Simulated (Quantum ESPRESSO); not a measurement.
```
CELL_PARAMETERS angstrom
      0.00000     4.03552     4.03552
      4.03552     0.00000     4.03552
      4.03552     4.03552     0.00000
ATOMIC_POSITIONS crystal
  Sr 0.75000 0.75000 0.75000
  Sr 0.25000 0.25000 0.25000
  Zn 0.50000 0.50000 0.50000
  W  0.00000 0.00000 0.00000
  O  0.75897 0.75897 0.24103
  O  0.24103 0.24103 0.75897
  O  0.24103 0.75897 0.75897
  O  0.75897 0.24103 0.24103
  O  0.75897 0.24103 0.75897
  O  0.24103 0.75897 0.24103
```
Geometry: a computed entry of the Materials Project; it was not checked against measured cells. It is Sr2ZnWO6 in Fm-3m; whether this form has been observed was not checked. Stability against distortions was not tested. Forces on the atoms reach 0.48 eV/Å at this level. The run has no spin polarisation.

With PBE (a modified build of Quantum ESPRESSO; gradients by PAW reconstruction on its ground state; JTH PAW datasets, 22.5 Ha):

| quantity | PBE |
|---|---|
| Vzz O (a.u.) | 0.248 |

Cores are frozen. Against all-electron runs on small test molecules, this scheme's |Vzz| missed by −2 to +6 % on O.

Problem. What does the LDA, on its own JTH datasets and the same geometry, give?

Solution. 
| quantity | LDA | LDA − PBE |
|---|---|---|
| Vzz O (a.u.) | 0.227 | -0.021 |
